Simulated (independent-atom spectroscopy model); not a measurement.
Calculated: angle-resolved photoelectron peak ratio of a uniform film on a substrate, with effective attenuation lengths from TPP-2M inelastic mean free paths (nominal band gaps) corrected for elastic scattering by the single-scattering albedo, Dirac-Hartree-Slater cross sections, magic-angle geometry in the dipole approximation. Angles are from the surface normal. Film Be (1.76 g/cm³) on Si (2.33 g/cm³), photon energy 1486.7 eV, peaks Be 1s (film) and Si 2s (substrate).

Attenuation lengths: 3.09 nm for the film peak in the film, 3.02 nm for the substrate peak in the film and 2.75 nm in the substrate.

Question: The model is R = R∞·[1 − exp(−d/(L_f cos θ))]/exp(−d/(L_s cos θ)), with L_f and L_s the lengths of the film and substrate peaks in the film, and R∞ = 0.5359 the ratio of the two bulk signals. How thick is the film?

| emission angle (°) | film/substrate ratio |
| --- | --- |
| 0 | 0.118 |
| 10 | 0.120 |
| 20 | 0.126 |
| 30 | 0.138 |
| 40 | 0.159 |
| 45 | 0.174 |
| 50 | 0.194 |
| 55 | 0.222 |

Answer: d = 0.61 nm. At normal emission 1 − exp(−d/L_f) = 0.179 and exp(−d/L_s) = 0.817, which gives R ≈ 0.118.
